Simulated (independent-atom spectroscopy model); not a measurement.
# Angle-resolved photoemission from 1.5 nm HfO₂ on Si

Simulated: angle-resolved photoelectron peak ratio of a uniform film on a substrate, with effective attenuation lengths from TPP-2M inelastic mean free paths (nominal band gaps) corrected for elastic scattering by the single-scattering albedo, Dirac-Hartree-Slater cross sections, magic-angle geometry in the dipole approximation. Angles are from the surface normal. Film HfO₂ (8.8 g/cm³) on Si (2.33 g/cm³), photon energy 9251.7 eV, peaks Hf 3p3/2 (film) and Si 1s (substrate).

Attenuation lengths: 7.70 nm for the film peak in the film, 7.96 nm for the substrate peak in the film and 12.1 nm in the substrate.

The ratio is R = R∞·[1 − exp(−d/(L_f cos θ))]/exp(−d/(L_s cos θ)), with L_f and L_s the first two lengths and R∞ = 1.417 the ratio of the bulk signals, which holds the third.

| emission angle (°) | film/substrate ratio |
| --- | --- |
| 0 | 0.303 |
| 10 | 0.308 |
| 20 | 0.324 |
| 30 | 0.355 |
| 40 | 0.407 |
| 45 | 0.445 |
| 50 | 0.496 |
| 55 | 0.567 |
